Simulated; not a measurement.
This input for CuPt-type ThSb was spoiled on purpose:

```yaml
crystal:
  lattice:
    - [2.230287069008, 1.287656839679, 3.618927564394]
    - [-2.230287069008, 1.287656839679, 3.618927564394]
    - [0.0, -2.575313679307, 3.618927564412]
  atoms:
    - { symbol: Th, position: [0.5, 0.5, 0.5] }
    - { symbol: Sb, position: [0.0, 0.0, 0.0] }
basis:
  ecutwfc: 420
  ecutrho_ratio: 4
kpoints:
  mp_grid: { grid: [8, 8, 8] }
hamiltonian:
  xc: pbesol
  hubbard: { sites: [{ species: Th, l: f, u_eff: -5.0 }] }
scf:
  occupations: { method: gaussian, width: 0.05 }
  max_iter: 80
output:
  forces: true
  stress: true
```

Launched as:
```sh
dft run input.yaml --threads 4 --pin off --max-ram 4096MiB --backend cpu --events-out ev --progress --plain --runs-dir out
```

What the program printed:

```
SCF iter   1: F=—  HF=-19468.597538 eV  |F-HF|=—  |Δ(HF+E_count)|=         —  Δρ=5.41e-2  dr2=3.47e0
SCF iter   2: F=—  HF=-19467.796929 eV  |F-HF|=—  |Δ(HF+E_count)|=   8.01e-1  Δρ=1.42e-2  dr2=1.11e-1
SCF iter   3: F=—  HF=-19467.787085 eV  |F-HF|=—  |Δ(HF+E_count)|=   9.84e-3  Δρ=8.58e-3  dr2=3.42e-2
SCF iter   4: F=—  HF=-19467.786999 eV  |F-HF|=—  |Δ(HF+E_count)|=   8.67e-5  Δρ=2.43e-3  dr2=2.92e-3
SCF iter   5: F=—  HF=-19467.786312 eV  |F-HF|=—  |Δ(HF+E_count)|=   6.87e-4  Δρ=5.46e-4  dr2=2.21e-4
SCF iter   6: F=—  HF=-19467.786316 eV  |F-HF|=—  |Δ(HF+E_count)|=   4.26e-6  Δρ=1.40e-4  dr2=2.20e-5
SCF iter   7: F=—  HF=-19467.786312 eV  |F-HF|=—  |Δ(HF+E_count)|=   4.40e-6  Δρ=4.26e-5  dr2=1.13e-6
SCF iter   8: F=—  HF=-19467.786312 eV  |F-HF|=—  |Δ(HF+E_count)|=   1.80e-7  Δρ=1.69e-5  dr2=1.75e-7
SCF iter   9: F=-19467.786312 eV  HF=-19467.786312 eV  |F-HF|=3.73e-9  |Δ(HF+E_count)|=   4.05e-8  Δρ=2.53e-6  dr2=6.95e-9
```

```
SCF 1 converged in 9 iterations: F = -19467.786312 eV  dr2 = 6.95e-9
SCF converged after 9 iterations
Free energy (F): -19467.786312 eV
E sigma→0 (E₀):  -19467.784027 eV
Entropy (-TS):   -0.004569 eV (-2.284 meV/atom)
Fermi energy:    12.370395 eV
--- Forces (eV/Å), atoms counted from 1 ---
  atom   1  Th     0.00000000     0.00000000     0.00000000
  atom   2  Sb     0.00000000     0.00000000     0.00000000
--- Stress (GPa, compression-positive) ---
       -0.992131       0.000000       0.000000
        0.000000      -0.992131       0.000000
        0.000000       0.000000      -0.816858
  P = ⅓ Tr σ = -0.9337 GPa (-9.337 kbar)
```

Task: What is wrong with it?

Result: A negative U, which rewards fractional, paired occupations and so kills the moment. Against the sound input: hamiltonian.hubbard: {"sites": [{"species": "Th", "l": "f", "u_eff": -5.0}]} (the cap on iterations is only a precaution).

The run converged all the same, so nothing but a comparison shows the fault. It took about 7 core-seconds on a shared host. The run before the change (PBEsol, 420 eV, 8×8×8 mesh) gave:

```tsv
run	P (GPa)	gap on the mesh (eV)	cell moment (μB)	largest force component (eV/Å)
sound	0.0	metal	–	0.000
spoiled	-0.9	metal	–	0.000
```

This is a trial structure: such lanthanide and actinide compounds mostly take the rock-salt structure.

Of that run: The cell is a metal with an odd number of electrons, and spin polarisation wasn't tried.
